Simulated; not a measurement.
# Computed properties of Al₂Cu

Al2Cu:
```
Al2Cu
1.0
   -2.99840     2.99840     2.40227
    2.99840    -2.99840     2.40227
    2.99840     2.99840    -2.40227
Al Cu
4 2
Direct
  0.65935   0.15935   0.81870
  0.84065   0.65935   0.50000
  0.15935   0.34065   0.50000
  0.34065   0.84065   0.18130
  0.25000   0.25000   0.00000
  0.75000   0.75000   0.00000
```

Space group I4/mcm (No. 140); conventional cell a = b = 5.997 Å, c = 4.805 Å, α = β = γ = 90.00°.

Method: DFT-r²SCAN with PAW potentials. The cell and atoms are relaxed at this level. Other levels are named where they apply.

### Cell and energy

| Property | Value |
|---|---|
| Volume per atom | 14.40 Å³ |
| Density | 4.52 g/cm³ |
| Formation energy from the elements (no fitted shifts) | -0.16 eV/atom |

### Electronic structure

| Quantity | Value |
|---|---|
| Electronic character | metallic (no gap) |
| Density of states at the Fermi level | 0.31 states/eV per atom (mean over ±0.08 eV) |

### Mechanics

| Quantity | Value |
|---|---|
| Bulk modulus (Birch–Murnaghan fit) | 114 GPa |
| Pressure derivative B′ | 4.5 |
| Elastic constants (relaxed ions, GPa) | C11 = 188, C12 = 87.1, C13 = 69.7, C33 = 198, C44 = 31.9, C66 = 50.0 |
| Mechanical stability | stable (all eigenvalues of C positive) |
| Hill bulk and shear moduli | 114 and 44.2 GPa |
| Young's modulus | 117 GPa |
| Poisson's ratio | 0.33 |
| Debye temperature from the elastic constants | 429 K |

### Phonons

| Property | Result |
|---|---|
| Highest zone-centre frequency | 333 cm⁻¹ |
| Zone-centre stability | no imaginary mode at Γ |

### Charges

| Property | Value |
|---|---|
| Bader charges | Al +1.03, Cu -2.06 to -2.05 e |

The cell was relaxed with r²SCAN under the symmetry of its start. No spin polarisation was allowed. As this level gives no gap, shear constants depend on the k-mesh and smearing (Fermi–Dirac, 0.1 eV here). As this level gives no gap, phonon frequencies hold no LO–TO term and depend on the k-mesh and smearing (Fermi–Dirac, 0.1 eV here). Axis ratios of metals converge slowly with the k-mesh, so a and c are less sure than the volume. The references are the lowest solids computed at this level, not always the standard phases.

Potentials: the later of the program's two PAW sets.
